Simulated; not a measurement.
Al2O3:
```
Al2O3
1.0
    2.36462     1.36522     4.29698
   -2.36462     1.36522     4.29698
    0.00000    -2.73043     4.29698
Al O
4 6
Cartesian
  0.00000   0.00000   4.53795
  0.00000   0.00000   1.90752
  0.00000   0.00000   8.35300
  0.00000   0.00000  10.98343
 -0.91811   1.36522   7.51972
 -0.72326  -1.47771   7.51972
  1.64137   0.11250   7.51972
  0.91811  -1.36522   5.37123
  0.72326   1.47771   5.37123
 -1.64137  -0.11250   5.37123
```

Relaxed with LDA. Special points in fractions of this cell's reciprocal vectors: Γ (0.000, 0.000, 0.000); T (0.500, 0.500, 0.500); H2 (0.766, 0.234, 0.500); H0 (0.500, -0.234, 0.234); L (0.500, 0.000, 0.000); S0 (0.367, -0.367, 0.000); S2 (0.633, 0.000, 0.367); F (0.500, 0.000, 0.500).

Problem. List the band energies nearest the valence-band maximum at these points for LDA in a plane-wave PAW code.

Solution. In eV from the valence-band maximum; about four levels below and three above (degenerate sets whole), none deeper than 8.9 eV; points with the same levels are listed once.

```
k                          below                  above
--  ----------------------------  ---------------------
Γ   -0.53 -0.53 -0.04 -0.04 0.00        6.43 9.12 10.81
T        -0.40 -0.40 -0.40 -0.40  8.77 8.77 11.03 11.03
H2       -0.89 -0.89 -0.53 -0.53  9.74 9.74 10.16 10.16
L        -0.95 -0.95 -0.29 -0.29    9.48 9.48 9.76 9.76
S0       -0.92 -0.89 -0.59 -0.29         9.56 9.61 9.73
F        -1.06 -0.95 -0.78 -0.26         9.47 9.86 9.97
```

Space group R-3c (corundum). The LDA relaxation kept the symmetry of its start; phonons on a q-mesh show no instability.

Potentials: the later of the program's two PAW sets.
